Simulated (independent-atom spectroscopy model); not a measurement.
**Data sheet for Si₂Os from an independent-atom model**

Density 9.645 g/cm³ (from a DFT-relaxed cell); formula mass 246 g/mol; mass fractions Si 22.8 %, Os 77.2 %.

**X-ray optical constants.** With n = 1 − δ + iβ, δ and β are computed by summing Henke factors over the formula unit; they are rough near edges. The attenuation length counts photoabsorption alone, and no critical angle is given where β exceeds 0.3 δ.

```
hν (eV)          δ          β  attenuation length (μm)  critical angle (°)
  183.3  1.398e-02  1.579e-02                   0.0341                   –
  929.7  1.382e-03  4.346e-04                    0.244                   –
 2984.3  1.693e-04  5.671e-05                    0.583                   –
   3490  1.305e-04  3.433e-05                    0.823               0.926
   5100  6.323e-05  9.078e-06                     2.13               0.644
 5414.7  5.611e-05  7.340e-06                     2.48               0.607
 6403.8  4.001e-05  4.035e-06                     3.82               0.513
 8047.8  2.506e-05  1.776e-06                     6.90               0.406
   9170  1.908e-05  1.109e-06                     9.71               0.354
```

The total electron density is 2.45 per Å³.

**Photoelectron survey.** Simulated without chemical shifts from Dirac-Slater cross sections, dipole angular factors and TPP-2M paths; analyser transmission is flat. The TPP-2M gap parameter is set to 0, which shortens the paths if the solid is an insulator. Listed are full shells bound by more than 14 eV, with kinetic energy above 150 eV and area above 1 % of the strongest (a doublet is listed only if both partners pass the cuts on binding and kinetic energy, and then whole if its stronger partner passes 1 %); Auger lines and the 2s levels of N, O and F are left out, and shallow levels are bands in real solids.

Conditions: photon energy 1486.7 eV, 60° between source and analyser.

Peaks as binding energy (eV) (assignment, relative intensity): 44.5 (Os 5p3/2, 10.3), 50.7 (Os 4f7/2, 74.0), 53.4 (Os 4f5/2, 58.2), 58.0 (Os 5p1/2, 4.5), 84.0 (Os 5s, 4.7), 99.2 (Si 2p3/2, 11.2), 99.8 (Si 2p1/2, 5.7), 149.7 (Si 2s, 20.6), 278.5 (Os 4d5/2, 100.0), 293.1 (Os 4d3/2, 68.0), 470.7 (Os 4p3/2, 46.8), 549.1 (Os 4p1/2, 17.2), 658.2 (Os 4s, 14.2).

**X-ray fluorescence.** Simulated primary fluorescence of a thick homogeneous sample (Sherman equation, xraylib cascade cross sections); no secondary enhancement or detector response. Only a fixed set of main lines is modelled (Kα, Kβ; from Sc Lℓ, Lη, Lα, Lβ1-4,6,15, Lγ1-3; from Gd Mα and Mβ, which are rough), and Siegbahn partners within 80 eV are merged at their weighted mean. Lines under 1 keV or 0.3 % are left out.

Conditions: 8.048 keV photons, incidence 90°, take-off 30° from the surface.

| energy (keV) | assignment | relative intensity | depth (μm) |
| --- | --- | --- | --- |
| 1.740 | Si Kα1,2 | 65.9 | 0.44 |
| 1.836 | Si Kβ1,3 | 2.0 | 0.49 |
| 1.909 | Os Mα1,2 | 100.0 | 0.32 |
| 1.977 | Os Mβ | 28.5 | 0.28 |

The depth is the 1/e sampling depth of each line in this geometry.

**Photon attenuation.** Computed as the mass-weighted sum of elemental attenuation coefficients from the Elam tables.

```
hν (keV)  μ/ρ (cm²/g)  half-value layer (mm)  photo (%)  coherent (%)  incoherent (%)
     8.3        142.4                0.00505       96.9           3.0             0.0
    11.3        153.2                0.00469       97.8           2.1             0.0
      20        55.35                 0.0130       96.8           3.0             0.2
      30        19.19                 0.0374       94.3           5.2             0.5
      40        9.032                 0.0796       91.6           7.2             1.2
    47.2        5.864                  0.123       89.5           8.6             1.9
      50        5.052                  0.142       88.7           9.1             2.2
      80        6.449                  0.111       94.9           3.4             1.7
     300       0.2882                   2.49       62.7           7.2            30.2
   661.7      0.09507                   7.56       27.4           4.8            67.8
```
